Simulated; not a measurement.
## ¹⁷O NMR of the central transition in PH11SN2O8

Cell: a Materials Project structure (computed, not necessarily an observed phase).

Space group Pc (No. 7); a = 7.6632, b = 7.4764, c = 9.8268 Å, β = 127.78°.

```csv
site,Wyckoff,site symmetry,x,y,z
H1,2a,1,0.9677,0.7600,0.9717
H2,2a,1,0.7335,0.4977,0.7767
H3,2a,1,0.5055,0.4544,0.5752
H4,2a,1,0.6386,0.2832,0.7122
H5,2a,1,0.4979,0.9450,0.7550
H6,2a,1,0.4996,0.4368,0.7439
H7,2a,1,0.0954,0.8320,0.3764
H8,2a,1,0.8957,0.2842,0.1196
H9,2a,1,0.3531,0.7891,0.7768
H10,2a,1,0.4921,0.9498,0.9257
H11,2a,1,0.2680,0.0076,0.7259
P,2a,1,0.8441,0.0636,0.2451
S,2a,1,0.1487,0.5750,0.2477
N27,2a,1,0.5959,0.4182,0.7038
N28,2a,1,0.4015,0.9226,0.7942
O31,2a,1,0.8294,0.7802,0.8457
O32,2a,1,0.6455,0.0582,0.6607
O33,2a,1,0.9355,0.4804,0.1226
O34,2a,1,0.1557,0.6487,0.3927
O35,2a,1,0.8440,0.1525,0.0998
O36,2a,1,0.0715,0.9714,0.3792
O37,2a,1,0.3406,0.5485,0.8219
O38,2a,1,0.1675,0.2743,0.6566
```

One atom of each set is listed.

Computed with an electronic-structure code: DFT, r2SCAN, plane waves and PAW, scalar-relativistic, 500 eV cutoff, Γ-centred 4×3×3 k-points, Fermi–Dirac smearing 0.02 eV.

¹⁷O has I = 5/2 and Q = -25.58 mb (Pyykkö 2018); at 9.4 T its Larmor frequency is ν₀ = 54.3 MHz. Only the quadrupole interaction is simulated: positions count from each site's isotropic chemical shift, and J coupling is left out, as are shift anisotropy and dipolar coupling, which fast spinning averages.

Problem. Give C_Q, η, the quadrupolar product P_Q = |C_Q|(1 + η²/3)^½, the second-order isotropic shift and the breadth of the pattern (fast magic-angle spinning) for each O site.

Solution. 

```tsv
site	first shell	C_Q (MHz)	η	P_Q (MHz)	δ_QIS (ppm)	breadth (kHz)
O31	1 H at 1.03 Å, 1 P at 1.58 Å, angle 116°	-7.14	0.72	7.73	-122	15.1
O32	1 P at 1.51 Å; also 3 H at 1.77–2.03 Å	-4.97	0.07	4.97	-50.4	5.99
O33	1 S at 1.49 Å; also 1 H at 1.49 Å	-8.73	0.18	8.78	-157	19.1
O34	1 S at 1.50 Å; also 1 H at 1.42 Å	-8.59	0.24	8.67	-153	18.9
O35	1 H at 1.03 Å, 1 P at 1.58 Å, angle 116°	-7.15	0.71	7.73	-122	15.1
O36	1 H at 1.06 Å, 1 P at 1.56 Å, angle 122°	-7.19	0.61	7.62	-118	14.9
O37	1 S at 1.49 Å; also 3 H at 1.87–1.98 Å	-8.50	0.04	8.50	-147	17.3
O38	1 S at 1.50 Å; also 2 H at 1.52–2.10 Å	-8.68	0.15	8.71	-155	18.8
```

δ_QIS = −(ν_Q²/30ν₀²)[I(I+1) − 3/4](1 + η²/3) × 10⁶ ppm with ν_Q = 3|C_Q|/[2I(2I−1)]; it falls as 1/B₀² in ppm, and the breadth as 1/B₀ in kHz.

The broadest static pattern spans 51 kHz. The table holds for spinning faster than that; slower spinning leaves sidebands.

At O33, O34, O37 and O38 V_zz points along its bond to S (within 5°) in each case. At O31, O35 and O36 V_zz runs parallel to the line that joins its two neighbours (within 6°) in each case. At O32 V_zz points along its bond to P (within 1°).

The largest force is 0.7 eV/Å, so the atoms aren't at the calculated equilibrium and relaxing them would move these values.

Hardware: 1 thread of Intel Xeon Platinum 8488C (Sapphire Rapids) (x86_64; 64 cores open to the job, memory cap 2.5 GiB, no GPU), a shared host with a load of 0.6 a core. Wall time 3.6 min, CPU time 3.6 min, peak memory 2 GiB.
